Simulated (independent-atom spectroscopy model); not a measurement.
**Nd₁₂InNi₆: electron backscattering and penetration**

Material: Nd₁₂InNi₆, density 7.238 g/cm³ (from a DFT-relaxed cell). Monte Carlo simulation with 6000 electron tracks, free-atom Dirac elastic cross sections and the Joy-Luo stopping power; no straggling, secondaries or channelling.

Beam tilt 60° from the normal.

```tsv
beam (keV)	backscatter coefficient	mean exit energy / beam energy	depth holding 99 % of tracks (nm)	median deposition depth (nm)	radius holding 90 % of exits (nm)
2	0.56	0.75	38	8.2	22
5	0.57	0.78	130	34	81
20	0.59	0.82	1200	310	650
```

Run: 0.65 s of CPU time on 1 thread of Intel(R) Xeon(R) Processor @ 2.60GHz (shared host), peak memory 0.87 GiB.
